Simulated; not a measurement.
# ZnS: a form to analyse

A model phase of ZnS is cubic.

Simulated powder pattern, Cu Kα, λ = 1.54184 Å (kinematic, ideal powder, no thermal factors, no anomalous dispersion; the 18 strongest lines at most, above 1 %, up to 2θ = 90°):

```
2θ (°)  I/Imax (%)
------  ----------
30.49           26
35.35          100
50.86           67
60.47           12
63.46           22
74.78          9.9
82.87          4.1
85.52           28
```

What lattice and cell parameters give these lines?

With 1/d² = (h² + k² + l²)/a², the values of sin²θ stand in the ratios 3 : 4 : 8 : 11 : 12 : 16 : 19 : 20. Centring F, a = 5.0779 Å, b = 5.0779 Å, c = 5.0779 Å, α = 90.00°, β = 90.00°, γ = 90.00°. Lines: 30.49° (111), 35.35° (200), 50.86° (220), 60.47° (311), 63.46° (222), 74.78° (400), 82.87° (331), 85.52° (420). The structure behind the pattern has space group Fm-3m (No. 225); the lines alone need not fix it.

The structure was relaxed: HSE06, not spin-polarised, no dispersion term. This is a model phase: the elements were set into a structure type, and it need not exist. (spglib and pymatgen; tolerance 0.01 Å.)
